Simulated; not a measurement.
Relaxed polymorphs of P. All values below come from r2SCAN (plane waves to 500 eV, PAW, scalar-relativistic). One row is withheld; estimate it from its structure type, its coordination and the trend of the others.

```csv
structure,coordination,E − E(first row) (eV/atom),V (Å³/atom),"gap (eV, no SOC)"
"Cmce, oS8, black phosphorus structure",–,0.000,20.71,0.25
"P6₃/mmc, hP2",–,0.51,15.08,0.00
"Pm-3m, cP1, simple cubic type",P 6 (octahedral),0.16,14.46,0.00
"P6/mmm, hP1, AFLOW prototype A_hP1_191_a (A_f, as in Sn)",–,0.57,14.67,0.00
"Fd-3m, cF8, diamond type",P 4 (tetrahedral),___,___,___
"P4₃32, cP8",–,0.62,21.23,0.00
"P4/mmm, tP4",–,0.79,21.25,0.00
"R-3m, hR2, AFLOW prototype A_hR2_166_c (A7, as in As)",–,0.09,16.07,0.00
```

**Question.** Some entries are withheld; supply them.

**Answer.** 
- Fd-3m, cF8, diamond type, E − E(first row) (eV/atom): 0.66
- Fd-3m, cF8, diamond type, V (Å³/atom): 20.01
- Fd-3m, cF8, diamond type, gap (eV, no SOC): 0.00

The withheld cell: Fd-3m, origin choice 1 (No. 227), cF8, diamond type; a = 5.4299 Å, b = 5.4299 Å, c = 5.4299 Å, α = 90.00°, β = 90.00°, γ = 90.00°; P 8b (0.500, 0.500, 0.500). Coordination numbers (neighbours up to the widest gap in distance over summed covalent radii, below 1.35; n+m marks a second, longer set).

Probably no minimum, since a slightly shaken restart fell lower: P4₃32, cP8 (by 0.62 eV/atom, to Cmce). 1 run with a doubtful electronic state, a coarser numerical grid, an end not at rest or a source that can't be used is left out. 7 generated cells of layers, chains or molecules, poorly bound without dispersion, are left out. Each run could gain symmetry but not lose that of its start, so entries can be saddle points. From databases, or of a type measured for this composition: Cmce, oS8, black phosphorus structure; the others are generated cells (placed on structure types, drawn at random, substituted or restacked), of which the A7 and simple cubic types are known as high-pressure phases of phosphorus. Static energies at zero pressure. The runs use different k-meshes, so differences are rounded accordingly. No spin polarisation in the result. Without a van der Waals term the distances between weakly bound units are poorly fixed.
